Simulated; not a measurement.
B (α-B12, space group No. 166) at seven volumes, DFT-PBEsol with PAW potentials, shape and atoms relaxed at each. One row is withheld.

```json
[
 {"V (Å³/atom)": "6.506", "P (GPa)": "24.54", "gap on the k-mesh (eV)": "0.90"},
 {"V (Å³/atom)": "6.720", "P (GPa)": "?", "gap on the k-mesh (eV)": "?"},
 {"V (Å³/atom)": "6.935", "P (GPa)": "7.02", "gap on the k-mesh (eV)": "1.21"},
 {"V (Å³/atom)": "7.149", "P (GPa)": "-0.01", "gap on the k-mesh (eV)": "1.36"},
 {"V (Å³/atom)": "7.364", "P (GPa)": "-6.09", "gap on the k-mesh (eV)": "1.47"},
 {"V (Å³/atom)": "7.578", "P (GPa)": "-11.32", "gap on the k-mesh (eV)": "1.55"},
 {"V (Å³/atom)": "7.793", "P (GPa)": "-15.81", "gap on the k-mesh (eV)": "1.63"}
]
```

**Question.** Fit the shown pressures and predict the withheld one.

**Answer.** Third-order Birch–Murnaghan: P = (3/2)B₀(x^(7/2) − x^(5/2))[1 + (3/4)(B′ − 4)(x − 1)] with x = (V₀/V)^(2/3). Least squares on the six rows gives V₀ = 7.149 Å³/atom, B₀ = 217.0 GPa, B′ = 3.88. At V = 6.720, x = 1.0421 and P = 15.14 GPa. The run itself gave 15.15 GPa.

**Question.** Do the same for the gap.

**Answer.** A parabola in y = ln(V/V₀) gives E_g = 1.35 + (4.0)y + (-9)y² eV; at y = -0.0619 that is 1.07 eV. The run gave 1.06 eV.

Space group R-3m (α-B12). The cell was relaxed with PBEsol under the symmetry of its start.

Potentials: the earlier of the program's two PAW sets. The files were generated under PBE; for other functionals the program regenerates the frozen cores, and for LDA and PBEsol the local potential too.
